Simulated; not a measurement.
Molecular dynamics on a 1×1×1 supercell (4 atoms) of GeTe2Pb (ordering on rocksalt), relaxed with r2SCAN. Forces come from PBE: a Nosé-Hoover thermostat at fixed volume, 800 K, steps of 3 fs. Classical nuclei, no spin polarisation; a few dozen steps show the first response, not equilibrium. The structure comes from a prototype and may be hypothetical.

```yaml
crystal:
  lattice:
    - [2.2025868448, 1.2716641078, 7.2924771027]
    - [-2.2025868448, 1.2716641078, 7.2924771027]
    - [0.0, -2.5433282156, 7.2924771027]
  atoms:
    - { symbol: Ge, position: [1.0, 0.0, 0.0] }
    - { symbol: Pb, position: [0.5, 0.5, 0.5] }
    - { symbol: Te, position: [0.2586197203, 0.2586197203, 0.2586197203] }
    - { symbol: Te, position: [0.7413802797, 0.7413802797, 0.7413802797] }
kpoints:
  mp_grid: { grid: [4, 4, 4] }
hamiltonian:
  xc: pbe
scf:
  occupations: { method: fermi_dirac, width: 0.069 }
md:
  ensemble: nvt_nose_hoover
  temperature: 800
  timestep: 3.0
  n_steps: 20
  initial_velocities: maxwell_boltzmann
  seed: 8153
```

Run as `dft run input.yaml --threads 4 --pin off --max-ram 3686MiB --backend cpu --events-out ev --progress --plain --runs-dir out`. Wall time 84 s on 4 threads of Arm Neoverse N1, with other jobs on the host; peak host memory 0.56 GiB.

```
step  t (fs)  T (K)  free energy F from step 0 (meV/atom)  kinetic energy (meV/atom)  largest force (eV/Å)
   0       0    800                                   0.0                       77.6                  0.05
   1       3    796                                   0.4                       77.1                  0.12
   2       6    788                                   1.2                       76.4                  0.19
   3       9    777                                   2.2                       75.4                  0.26
   4      12    763                                   3.6                       74.0                  0.33
   5      15    746                                   5.2                       72.4                  0.40
   6      18    727                                   7.1                       70.5                  0.46
   7      21    705                                   9.3                       68.3                  0.53
   8      24    680                                  11.7                       66.0                  0.59
   9      27    654                                  14.3                       63.4                  0.64
  10      30    627                                  17.0                       60.8                  0.69
  11      33    599                                  19.9                       58.0                  0.74
  12      36    570                                  22.8                       55.2                  0.79
  13      39    541                                  25.8                       52.4                  0.83
  14      42    512                                  28.8                       49.6                  0.86
  15      45    484                                  31.7                       46.9                  0.90
  16      48    457                                  34.5                       44.3                  0.96
  17      51    432                                  37.1                       41.9                  1.01
  18      54    409                                  39.6                       39.7                  1.07
  19      57    389                                  41.9                       37.7                  1.12
  20      60    371                                  43.9                       36.0                  1.17
```

The temperature goes from 800 K to 371 K in 60 fs. The thermostat hasn't had time to restore it. The atoms start on their lattice sites with kinetic energy alone, so much of it first passes into potential energy. By the last step the atoms have moved 0.17 Å in the root mean square, the drift of the whole cell taken out, 0.27 Å at most.

Positions (Å) and forces (eV/Å) at step 20:
```
Ge   2.223   1.348   7.234     0.153  -0.059  -0.409
Pb   0.057   0.015  10.817    -0.411   0.120   0.533
Te   0.007  -0.060   5.623    -0.246   0.144   0.915
Te  -0.111  -0.009  16.486     0.504  -0.205  -1.039
```
